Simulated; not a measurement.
VI2:
```
VI2
1.0
    4.11458     0.00000     0.00000
   -2.05729     3.56333     0.00000
    0.00000     0.00000     7.02928
V I
1 2
Direct
  0.00000   0.00000   0.00000
  0.66667   0.33333   0.77327
  0.33333   0.66667   0.22673
```
The run started spin-polarised and ended ferromagnetic.

Relaxed with r²SCAN.

Q: Which orbitals make up the states near the band edges in DFT-r²SCAN with PAW potentials?

A: Top 1 eV of the valence band: V 3d 90 %, I 5p 9 %. Bottom 1 eV of the conduction band: V 3d 77 %, I 5p 14 %, outside the projected shells 7 %. Projections are on Löwdin-orthogonalised atomic valence shells; empty p or d shells of many metals are not among them.

Q: Tabulate the density of states.

A: States/eV per cell of 3 atoms, in 0.25 eV bins, energy from the valence-band maximum.

| E (eV) | total | I 5p | V 3d | V 4s |
|---|---|---|---|---|
| -7.90 | 0.00 | 0.00 | 0.00 | 0.00 |
| -7.65 | 0.00 | 0.00 | 0.00 | 0.00 |
| -7.40 | 0.00 | 0.00 | 0.00 | 0.00 |
| -7.15 | 0.00 | 0.00 | 0.00 | 0.00 |
| -6.90 | 0.00 | 0.00 | 0.00 | 0.00 |
| -6.65 | 0.00 | 0.00 | 0.00 | 0.00 |
| -6.40 | 0.00 | 0.00 | 0.00 | 0.00 |
| -6.15 | 0.00 | 0.00 | 0.00 | 0.00 |
| -5.90 | 0.00 | 0.00 | 0.00 | 0.00 |
| -5.65 | 0.00 | 0.00 | 0.00 | 0.00 |
| -5.40 | 0.00 | 0.00 | 0.00 | 0.00 |
| -5.15 | 0.45 | 0.33 | 0.03 | 0.08 |
| -4.90 | 1.27 | 0.96 | 0.07 | 0.21 |
| -4.65 | 2.36 | 1.84 | 0.11 | 0.34 |
| -4.40 | 3.99 | 3.38 | 0.16 | 0.31 |
| -4.15 | 4.56 | 4.09 | 0.20 | 0.14 |
| -3.90 | 1.85 | 1.64 | 0.13 | 0.04 |
| -3.65 | 1.48 | 1.29 | 0.13 | 0.03 |
| -3.40 | 2.54 | 2.24 | 0.22 | 0.03 |
| -3.15 | 3.78 | 3.35 | 0.33 | 0.03 |
| -2.90 | 5.94 | 5.12 | 0.71 | 0.03 |
| -2.65 | 6.83 | 5.82 | 0.91 | 0.02 |
| -2.40 | 5.27 | 4.58 | 0.62 | 0.01 |
| -2.15 | 3.59 | 3.26 | 0.28 | 0.01 |
| -1.90 | 2.30 | 2.13 | 0.14 | 0.00 |
| -1.65 | 1.46 | 1.39 | 0.06 | 0.00 |
| -1.40 | 0.31 | 0.30 | 0.00 | 0.00 |
| -1.15 | 0.00 | 0.00 | 0.00 | 0.00 |
| -0.90 | 0.00 | 0.00 | 0.00 | 0.00 |
| -0.65 | 2.73 | 0.19 | 2.45 | 0.03 |
| -0.40 | 2.16 | 0.20 | 1.93 | 0.01 |
| -0.15 | 7.08 | 0.64 | 6.35 | 0.04 |
| 0.10 | 0.03 | 0.00 | 0.02 | 0.00 |
| 0.35 | 0.00 | 0.00 | 0.00 | 0.00 |
| 0.60 | 0.00 | 0.00 | 0.00 | 0.00 |
| 0.85 | 0.00 | 0.00 | 0.00 | 0.00 |
| 1.10 | 0.00 | 0.00 | 0.00 | 0.00 |
| 1.35 | 0.00 | 0.00 | 0.00 | 0.00 |
| 1.60 | 0.00 | 0.00 | 0.00 | 0.00 |
| 1.85 | 0.00 | 0.00 | 0.00 | 0.00 |
| 2.10 | 2.52 | 0.44 | 1.94 | 0.01 |
| 2.35 | 3.85 | 0.78 | 2.88 | 0.01 |
| 2.60 | 2.86 | 0.35 | 2.21 | 0.03 |
| 2.85 | 1.80 | 0.05 | 1.50 | 0.02 |
| 3.10 | 2.14 | 0.12 | 1.78 | 0.01 |
| 3.35 | 4.69 | 0.41 | 3.87 | 0.03 |
| 3.60 | 4.26 | 0.35 | 3.51 | 0.09 |
| 3.85 | 3.31 | 0.26 | 2.80 | 0.06 |
| 4.10 | 3.13 | 0.22 | 2.42 | 0.23 |
| 4.35 | 0.76 | 0.12 | 0.02 | 0.30 |
| 4.60 | 0.99 | 0.15 | 0.02 | 0.35 |
| 4.85 | 1.41 | 0.17 | 0.04 | 0.41 |
| 5.10 | 1.80 | 0.17 | 0.06 | 0.44 |
| 5.35 | 2.22 | 0.16 | 0.10 | 0.45 |
| 5.60 | 2.56 | 0.16 | 0.09 | 0.47 |
| 5.85 | 2.04 | 0.10 | 0.06 | 0.30 |
| 6.10 | 1.98 | 0.09 | 0.06 | 0.25 |
| 6.35 | 3.41 | 0.12 | 0.08 | 0.34 |
| 6.60 | 2.05 | 0.07 | 0.05 | 0.21 |
| 6.85 | 2.98 | 0.06 | 0.10 | 0.12 |

Space group P-3m1 (CdI2 type). The workflow started from a Materials Project entry (that database holds measured and hypothetical structures alike); the Crystallography Open Database copy checked does not list it. Its standing as an ambient phase is unchecked. The r²SCAN relaxation kept the symmetry of its start; its stability against distortions is not shown here. Magnetic state: ferromagnetic, chosen from 5 collinear starts compared on coarse meshes (ties went to the first, and starts can fall back to one state), not a proven ground state. Other orbital occupations within this spin state were not tried. No Hubbard U is applied. A crystal of weakly bound layers computed without a dispersion correction: the cell and the soft elastic constants depend strongly on that. Spin–orbit coupling is left out wherever it is not named.

Potentials: the later of the program's two PAW sets.
